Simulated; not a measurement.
AlAg (Cmcm), relaxed with PBEsol (plane waves, PAW): a = 2.818 Å, b = 10.462 Å, c = 4.487 Å, α = β = γ = 90.00°.

| Item | Value |
|---|---|
| ΔH_f (eV/atom) | 0.02 |

The same phase is relaxed and computed with r²SCAN in the same code. What are the cell and these values now?

a = 2.8510 Å, b = 10.4422 Å, c = 4.5066 Å, α = 90.00°, β = 90.00°, γ = 90.00°.

- ΔH_f (eV/atom) = 0.08

Typed or built starts, not in the databases checked: AlAg, Cmcm (Ag on 4c, Al on 4c). All cells were relaxed under the symmetry of their starts (and spin orders); stability against distortions was not tested throughout. Named crystals with no word on spin ran without spin polarisation. Scalar-relativistic: spin–orbit coupling is off unless named, which matters more the heavier the elements.

Potentials: the earlier of the program's two PAW sets. The files were generated under PBE; for other functionals the program regenerates the frozen cores, and for LDA and PBEsol the local potential too.

The program is a plane-wave DFT code.

Formation energies count from the lowest solids of the elements computed at the same level, not from gases.
